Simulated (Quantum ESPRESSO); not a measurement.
Field gradients of Li3SbS4 from PBE PAW (JTH datasets; density from pw.x of a modified build of Quantum ESPRESSO, gradients reconstructed from it by a script), 20 Ha, k-mesh 4×4×4 through Γ:

```yaml
crystal:
  lattice:
    - [6.16206, 0.00000, 0.00000]
    - [0.00000, 6.16206, 0.00000]
    - [0.00000, 0.00000, 6.16206]
  atoms:
    - { symbol: Li, position: [0.00000, 0.00000, 0.50000] }
    - { symbol: Li, position: [0.50000, 0.00000, 0.00000] }
    - { symbol: Li, position: [0.00000, 0.50000, 0.00000] }
    - { symbol: Sb, position: [0.00000, 0.00000, 0.00000] }
    - { symbol: S, position: [0.22034, 0.22034, 0.22034] }
    - { symbol: S, position: [0.22034, 0.77966, 0.77966] }
    - { symbol: S, position: [0.77966, 0.77966, 0.22034] }
    - { symbol: S, position: [0.77966, 0.22034, 0.77966] }
```
Geometry: a computed entry of the Materials Project; it was not checked against measured cells. It is Li3SbS4 in P-43m; whether this form has been observed was not checked. Stability against distortions was not tested.

Vzz is the sum of three terms, each taken along its main axis: the smooth valence density, the ions (nucleus and frozen core) with the augmentation charges of all other spheres, and the all-electron minus smooth density in the atom's own sphere. The split hangs on the datasets.  Cores are frozen. Against all-electron runs on small test molecules, this scheme's |Vzz| missed by −3 % on S.

```
site                  smooth valence density  ions and other spheres  own sphere  Vzz (a.u.)
--------------------  ----------------------  ----------------------  ----------  ----------
S (atoms 5, 6, 7, 8)                   0.048                   0.107  (withheld)  (withheld)
```

Question: Fill in the missing entries.

Answer: 
- S (atoms 5, 6, 7, 8), own sphere: 1.737
- S (atoms 5, 6, 7, 8), Vzz (a.u.): 1.892
